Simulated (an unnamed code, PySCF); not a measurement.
A molecule has these computed properties:

| Quantity | Result |
|---|---|
| vertical ionisation energy (to the doublet) (CCSD(T)/CBS(def2-TZVPPD,def2-QZVPPD), the unnamed code; geometry B3LYP-D3(BJ)/def2-TZVP (unnamed code). Frozen core, no spin-orbit coupling) | 7.63 eV |
| highest occupied level (CAM-B3LYP/def2-TZVPD, PySCF; gas phase, geometry PBE0-D3(BJ)/def2-TZVPD) | -6.69 eV |
| orbital gap (CAM-B3LYP/def2-TZVPD, PySCF; gas phase, geometry PBE0-D3(BJ)/def2-TZVPD) | 5.06 eV |
| orbital gap (PBE/def2-TZVPD, PySCF; gas phase, geometry PBE0-D3(BJ)/def2-TZVPD) | 2.05 eV |
| orbital gap (PBE0/def2-TZVPD, PySCF; gas phase, geometry PBE0-D3(BJ)/def2-TZVPD) | 3.33 eV |
| atomisation energy (CCSD(T)/CBS(def2-TZVPP,def2-QZVPP) + [CCSDT(Q) - CCSD(T)]/def2-TZVPP, the unnamed code; electronic, to ground-state atoms. No spin-orbit coupling) | 37.4 kcal/mol |
| highest occupied level (ωB97X/def2-TZVPD, PySCF; gas phase, geometry PBE0-D3(BJ)/def2-TZVPD) | -7.41 eV |
| dipole moment (PBE/def2-TZVPD, PySCF; gas phase, geometry PBE0-D3(BJ)/def2-TZVPD) | 0.00 D |
| dipole moment (M06-2X/def2-TZVPD, PySCF; gas phase, geometry PBE0-D3(BJ)/def2-TZVPD) | 0.00 D |

Problem. Which substance is it?
A. Ag2 (SMILES [Ag][Ag])
B. AgCl (SMILES [Cl][Ag])
C. AgF (SMILES [F][Ag])
D. AgI (SMILES [Ag][I])

Solution. A, Ag2 (SMILES [Ag][Ag]). The others differ: AgI (SMILES [Ag][I]) has dipole moment 5.74 D (M06-2X/def2-TZVPD, PySCF; gas phase, geometry B3LYP-D3(BJ)/def2-TZVP) and atomisation energy 62.0 kcal/mol (CCSD(T)/CBS(def2-TZVPP,def2-QZVPP) + [CCSDT(Q) - CCSD(T)]/def2-TZVPP, the unnamed code); AgCl (SMILES [Cl][Ag]) has dipole moment 6.30 D (M06-2X/def2-TZVPD, PySCF; gas phase, geometry B3LYP-D3(BJ)/def2-TZVPD) and highest occupied level -9.92 eV (ωB97X/def2-TZVPD, PySCF); AgF (SMILES [F][Ag]) has dipole moment 5.30 D (PBE/def2-TZVPD, PySCF; gas phase, geometry B3LYP-D3(BJ)/def2-TZVPD) and orbital gap 2.35 eV (PBE/def2-TZVPD, PySCF; gas phase, geometry B3LYP-D3(BJ)/def2-TZVPD).
